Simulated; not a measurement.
ScAu (CsCl type, space group No. 221) under volume change, DFT-LDA with PAW potentials, scaled uniformly.

```
V (Å³/atom)  E − E(relaxed) (meV/atom)  P (GPa)
-----------  -------------------------  -------
16.672                             [?]      [?]
17.221                             [?]      [?]
17.771                             6.9     4.16
18.320                             0.0     0.00
18.870                             6.2    -3.53
19.420                            23.6    -6.52
19.969                            50.4    -9.05
```

**Question.** Complete the blanks.

**Answer.** 
- 16.672, E − E(relaxed) (meV/atom): 70.0
- 16.672, P (GPa): 14.81
- 17.221, E − E(relaxed) (meV/atom): 29.4
- 17.221, P (GPa): 9.05

**Question.** What does a third-order Birch–Murnaghan fit give for V₀, B₀ and B′?

**Answer.** V₀ = 18.32 Å³/atom, B₀ = 127 GPa, B′ = 4.4.

Space group Pm-3m (CsCl type). The first step of the workflow began from a Materials Project structure, measured or hypothetical; the Crystallography Open Database files this formula in space group No. 221, but the cells were not matched. Its standing as an ambient phase is unchecked. The cell was relaxed with LDA under the symmetry of its start; of distortions, only those at the zone centre were tested. No spin polarisation was allowed. Scalar-relativistic: spin–orbit coupling is off unless named, which matters more the heavier the elements.

Potentials: the later of the program's two PAW sets.
